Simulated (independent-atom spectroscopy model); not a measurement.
ZnPS₃: neutron scattering length density

Material: ZnPS₃, density 2.829 g/cm³ (from a DFT-relaxed cell). Calculated from tabulated bound coherent scattering lengths (real part) and cross sections, with absorption scaled as 1/v; nuclear scattering only.

Wavelength 1 Å.

```
Scattering length density                                : 1.71 × 10⁻⁶ Å⁻²
Critical q                                               : 0.00928 Å⁻¹
Absorption coefficient                                   : 0.0141 cm⁻¹
Incoherent coefficient                                   : 0.000911 cm⁻¹
N × coherent cross section (no crystal structure)        : 0.0922 cm⁻¹
1/e length, absorption and incoherent                    : 665 mm
X-ray scattering length density at Cu Kα (rₑNΣf₁, Henke) : 23.1 × 10⁻⁶ Å⁻²
```
